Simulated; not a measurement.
**How hard is it to compress?**

A short materials screen. Bulk modulus and its pressure derivative give the pressure that a small compression needs; a soft, simple solid makes a sensitive pressure gauge, a stiff one a good anvil or seat.

The yardstick is fcc Au. Hydrostatic compression by 5 % of the volume (V₀/V = 1.0526), no change of phase.

Data:

Methods, by column: B₀, B₀′: r²SCAN, Birch–Murnaghan fit of energy against volume; volume per atom: r²SCAN, relaxed cell.

Model: linear estimate = B₀ × compression; P = (B₀/B₀′)[(V₀/V)^B₀′ − 1]; modulus under load = B₀ + B₀′P; relative pressure = P/P_ref.

```tsv
crystal	B₀ (GPa)	B₀′	V (Å³/atom)	linear estimate (GPa)	Murnaghan pressure (GPa)	modulus there (GPa)	pressure (relative)
CdS (zinc blende)	60.5	4.5	25.38	3.0	3.488	76.2	0.38
fcc Au, reference	153	5.9	17.53	7.7	9.159	207	1.00
Ni2Si (P6₃/mmc, hP6)	224	4.8	10.65	11	13.02	286	1.42
ZnF2 (rutile)	114	5.4	11.53	5.7	6.733	150	0.74
PbS (rock salt)	57.8	4.3	26.66	2.9	3.315	72.1	0.36
PbSe (rock salt)	51.4	4.4	29.47	2.6	2.956	64.4	0.32
4H-AlN	210	3.8	10.42	11	11.89	255	1.30
```

Model phases, started by placing the elements on a structure type or from a typed cell, with no claim that they are known: 4H-AlN. Runs started from generated or typed cells of the structure named: CdS; fcc Au; PbS; PbSe. No claim is made that these are known or stable phases: Ni2Si (P6₃/mmc, hP6). Over 15 meV/atom above the lowest phase of their formula at hand: Ni2Si (P6₃/mmc, hP6) (50 meV/atom, r²SCAN). Run without spin polarisation: Ni2Si (P6₃/mmc, hP6). Spin–orbit coupling is left out unless named.

Worked example:

For PbS, step by step:

1. linear estimate: 57.8 × 5/100 = 2.9 GPa
2. P = (57.8/4.3) × (1.0526^4.3 − 1) = 3.315 GPa
3. modulus there: 57.8 + 4.3 × 3.315 = 72.1 GPa
4. relative pressure: 3.315/9.159 = 0.36

Result:

Ranking by relative pressure, highest first: Ni2Si (P6₃/mmc, hP6) (1.42 ± 0.073), 4H-AlN (1.30 ± 0.066), fcc Au (1.00 ± 0.051), ZnF2 (0.74 ± 0.038), CdS (0.38 ± 0.019) ≈ PbS (0.36 ± 0.019), PbSe (0.32 ± 0.016). The ± follows from allowances picked for this note (B₀ 5 %, B₀′ 0.4), carried to first order and added in quadrature, each row's own inputs moving alone; ≈ joins neighbours closer than their two ± added in quadrature.

B₀ falls with volume per atom in these rows (rank correlation −0.93 over 7 rows). The usual reason: a modulus is an energy per volume, so compact lattices are stiff.

Caveats:

B₀′ is the least certain number of such a fit, often by half a unit. Where several phases of a formula are at hand, those over 0.1 eV/atom above the lowest were not drawn (by r²SCAN where it compared them, else by the largest value; a layered or molecular lowest phase counts only with a dispersion term); other phases could lie lower still. Rows were sampled with a lean to familiar crystals, related or not, whatever their agreement with measurement; tables with many equal figures were not kept. Limits of the draw: no layered crystals, B₀′ of 2 to 8; no unfamiliar magnets, and cubic perovskites only if shown or known to be stable. As a rule kept out of such tables: 4f compounds, open-shell compounds run without a Hubbard term, cells found unstable in the tests at hand, cells close to a higher symmetry, and runs set to a pressure or over 12 % in volume from the crystal's fullest run.
